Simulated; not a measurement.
CoPtO2: computed property card

CoPtO2:
```
CELL_PARAMETERS angstrom
      1.42675     0.82373     5.96708
     -1.42675     0.82373     5.96708
      0.00000    -1.64747     5.96708
ATOMIC_POSITIONS crystal
  Co 0.50000 0.50000 0.50000
  Pt 0.00000 0.00000 0.00000
  O  0.88765 0.88765 0.88765
  O  0.11235 0.11235 0.11235
```

Space group R-3m (No. 166); conventional cell a = 2.853 Å, b = 2.853 Å, c = 17.901 Å, α = 90.00°, β = 90.00°, γ = 120.00°.

Method: PBE in a plane-wave PAW code. Structure relaxed to zero pressure with the same functional. Other levels are named where they apply.

Cell and energy:

* **Volume per atom**: 10.52 Å³
* **Density**: 11.29 g/cm³
* **Formation energy from the elements (no fitted shifts)**: -0.82 eV/atom

Electronic structure:

Electronic character: metallic (no gap)
Density of states at the Fermi level: 0.12 states/eV per atom (mean over ±0.08 eV)

Mechanics:

- Elastic constants (relaxed ions, GPa): C11 = 341, C12 = 144, C13 = 149, C14 = -7.2, C33 = 593, C44 = 79.5
- Mechanical stability: stable (all eigenvalues of C positive)
- Hill bulk and shear moduli: 233 and 102 GPa
- Young's modulus: 267 GPa
- Poisson's ratio: 0.31
- Debye temperature from the elastic constants: 456 K

Phonons:

- Highest zone-centre frequency: 674 cm⁻¹
- Zone-centre stability: no imaginary mode at Γ

The cell was relaxed with PBE under the symmetry of its start. No spin polarisation was allowed. No Hubbard U is applied. Without spin polarisation and U, an open-shell compound can come out a false metal. As this level gives no gap, shear constants depend on the k-mesh and smearing (Fermi–Dirac, 0.1 eV here). As this level gives no gap, phonon frequencies hold no LO–TO term and depend on the k-mesh and smearing (Fermi–Dirac, 0.1 eV here). The references are the lowest solids computed at this level, not always the standard phases (solids in place of the gases). Scalar-relativistic: spin–orbit coupling is off unless named, which matters more the heavier the elements.

Potentials: the later of the program's two PAW sets.
